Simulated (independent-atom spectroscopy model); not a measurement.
## X-ray reflectivity of TiSi₂ / C / Si

Calculated: specular X-ray reflectivity by Parratt recursion with Névot-Croce roughness and Henke factors; no beam divergence or background; θ is the grazing angle of incidence, not 2θ. Photon energy 8047.8 eV; layers from the top.

| layer | density (g/cm³) | thickness (nm) | roughness of its top (nm) |
| --- | --- | --- | --- |
| TiSi₂ | 3.94 | 19.5 | 0.39 |
| C | 2.14 | 17.2 | 0.42 |
| Si | 2.33 | substrate | 0.65 |

```csv
θ (°),log₁₀ R
0.08,-0.01
0.11,-0.02
0.14,-0.02
0.17,-0.03
0.2,-0.04
0.23,-0.08
0.26,-0.13
0.29,-0.28
0.32,-0.68
0.35,-1.41
0.38,-1.73
0.41,-1.45
0.44,-1.43
0.47,-1.67
0.5,-2.15
0.53,-2.60
0.56,-2.51
0.59,-2.32
0.62,-2.23
0.65,-2.29
0.68,-2.54
0.71,-3.03
0.74,-3.33
0.77,-3.06
0.8,-2.89
0.83,-2.83
0.86,-2.88
0.89,-3.07
0.92,-3.49
0.95,-3.91
0.98,-3.61
1.01,-3.37
1.04,-3.31
1.07,-3.35
1.1,-3.49
1.13,-3.79
1.16,-4.26
1.19,-4.18
1.22,-3.84
1.25,-3.71
```

The reflectivity stays below one half from 0.32° on. Away from its ends the grid shows 5 minima deeper than 0.02 in log₁₀ R, and log₁₀ R is -3.7 at 1.25°.
